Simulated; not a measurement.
An input:

Input:
```yaml
crystal:
  lattice:
    - [4.5249308089, 0.0, 0.0]
    - [-2.2624654044, 3.9187050308, 0.0]
    - [0.0, 0.0, 5.9507966729]
  atoms:
    - { symbol: Te, position: [0.267827414, 0.0, 0.3333333333] }
    - { symbol: Te, position: [0.0, 0.267827414, 0.6666666667] }
    - { symbol: Te, position: [0.732172586, 0.732172586, 0.0] }
kpoints:
  mp_grid: { grid: [7, 7, 5] }
  band_path:
    path:
      - [[0.0, 0.0, 0.0], [0.5, 0.0, 0.0], [0.3333333333, 0.3333333333, 0.0], [0.0, 0.0, 0.0], [0.0, 0.0, 0.5], [0.5, 0.0, 0.5], [0.3333333333, 0.3333333333, 0.5], [0.0, 0.0, 0.5]]  # Γ-M-K-Γ-A-L-H-A
      - [[0.5, 0.0, 0.5], [0.5, 0.0, 0.0]]  # L-M
      - [[0.3333333333, 0.3333333333, 0.5], [0.3333333333, 0.3333333333, 0.0]]  # H-K
      - [VBM, CBM]
    npoints: 12
basis: { xc_grid: 2 }
hamiltonian:
  xc: pbe
  pseudopotentials: { kind: paw }
scf:
  n_extra_bands: 8
  convergence: { dr2_threshold: 0.0000000001 }
  occupations: { method: fixed }
checkpoint: { write: static.run }
output:
  forces: true
  stress: true
  eigenvalues: true
  cutoff_correction: 700 eV
  dos:
    e_range: [-15.0, 12.0]
    de: 0.05
    nscf_kmesh: { grid: [11, 11, 7] }
    projected: { site_lists: { cell: [Te] } }
```

Q: How many symmetry operations and irreducible k-points will the run report?

A: 6 operations, 32 of 245 k-points.

Q: With a cutoff of 420 eV, how many plane waves at Γ?

A: 2053.

It took very roughly 80 core-seconds on shared server cores.

Space group P3_121 (trigonal Se type). The cell was relaxed with PBE under the symmetry of its start. A crystal of weakly bound chains computed without a dispersion correction: the cell and the soft elastic constants depend strongly on that. Spin–orbit coupling is left out wherever it is not named.

Potentials: the later of the program's two PAW sets.

The program is a plane-wave DFT code.
